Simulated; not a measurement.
BaF₂ (fluorite, Fm-3m) at seven volumes, HSE06 (plane waves, PAW), scaled uniformly. One row is withheld.

| V (Å³/atom) | P (GPa) | gap on the k-mesh (eV) |
|---|---|---|
| 18.134 | 6.82 | 9.20 |
| 18.732 | 4.15 | 9.06 |
| 19.330 | 1.90 | 8.91 |
| 19.927 | 0.01 | 8.76 |
| 20.525 | ? | ? |
| 21.123 | -2.91 | 8.48 |
| 21.721 | -4.03 | 8.35 |

Fit the shown pressures and predict the withheld one.

P = (3/2)B₀(x^(7/2) − x^(5/2))[1 + (3/4)(B′ − 4)(x − 1)] with x = (V₀/V)^(2/3). Least squares on the six rows gives V₀ = 19.932 Å³/atom, B₀ = 57.6 GPa, B′ = 4.78. At V = 20.525, x = 0.9806 and P = -1.57 GPa. The run itself gave -1.57 GPa.

Do the same for the gap.

A parabola in y = ln(V/V₀) gives E_g = 8.76 + (-4.8)y + (-1)y² eV; at y = 0.0293 that is 8.62 eV. The run gave 8.62 eV.

The cell was relaxed with HSE06 under the symmetry of its start. Spin–orbit coupling is left out wherever it is not named.

Potentials: the later of the program's two PAW sets.
